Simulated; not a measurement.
BeS:
```yaml
crystal:
  lattice:
    - [0.00000, 2.41876, 2.41876]
    - [2.41876, 0.00000, 2.41876]
    - [2.41876, 2.41876, 0.00000]
  atoms:
    - { symbol: Be, position: [0.00000, 0.00000, 0.00000] }
    - { symbol: S, position: [0.25000, 0.25000, 0.25000] }
```

Cartesian axes are those of the cell as given.

Problem. Give the high-frequency dielectric tensor and the Born effective charge tensors of the independent atoms from DFPT, DFT-PBEsol with PAW potentials.

Solution. 
ε∞:
```
5.38  0.00  0.00
0.00  5.38  0.00
0.00  0.00  5.38
```
Z* of atom 1 (Be), rows: field, columns: displacement, in e:
```
1.58  0.00  0.00
0.00  1.58  0.00
0.00  0.00  1.58
```
Z* of atom 2 (S), rows: field, columns: displacement, in e:
```
-1.58   0.00   0.00
 0.00  -1.58   0.00
 0.00   0.00  -1.58
```

Space group F-43m (zinc blende). Symmetry was held in the PBEsol relaxation.

Potentials: the earlier of the program's two PAW sets. The files were generated under PBE; for other functionals the program regenerates the frozen cores, and for LDA and PBEsol the local potential too.
